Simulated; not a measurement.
PbSe:
```xyz
2
Lattice="2.1982 1.2691 3.5898 -2.1982 1.2691 3.5898 0.0000 -2.5383 3.5898" Properties=species:S:1:pos:R:3 pbc="T T T"
Pb     0.0000     0.0000     2.6914
Se     0.0000     0.0000     8.0779
```

Relaxed with PBE. Special points in fractions of this cell's reciprocal vectors: Γ (0.000, 0.000, 0.000); T (0.500, 0.500, 0.500); H2 (0.750, 0.250, 0.500); H0 (0.500, -0.250, 0.250); L (0.500, 0.000, 0.000); S0 (0.375, -0.375, 0.000); S2 (0.625, 0.000, 0.375); F (0.500, 0.000, 0.500).

Task: List the band energies nearest the valence-band maximum at these points for the unnamed program at the PBE level (PAW).

Result: In eV from the valence-band maximum; about four levels below and three above (degenerate sets whole), none deeper than 8.9 eV; points with the same levels are listed once.

```tsv
k	below	above
Γ	-6.34 -1.64 -1.64 -1.64	4.64 4.64 4.64
T	-8.51 -1.27 -1.27 0.00	0.43 1.82 1.82
H2	-7.81 -3.86 -3.86 -0.68	1.95 4.94 4.94
S0	-7.83 -4.19 -2.44 -2.18	3.40 3.98 5.35
F	-7.27 -4.57 -2.92 -2.92	3.92 5.46 5.46
```

Space group Fm-3m (rock salt). The cell was relaxed with PBE under the symmetry of its start. Point labels and valley counts follow the cell and symmetry of the run, lower than the named group. Scalar-relativistic: spin–orbit coupling is off unless named, which matters more the heavier the elements.

Potentials: the later of the program's two PAW sets.
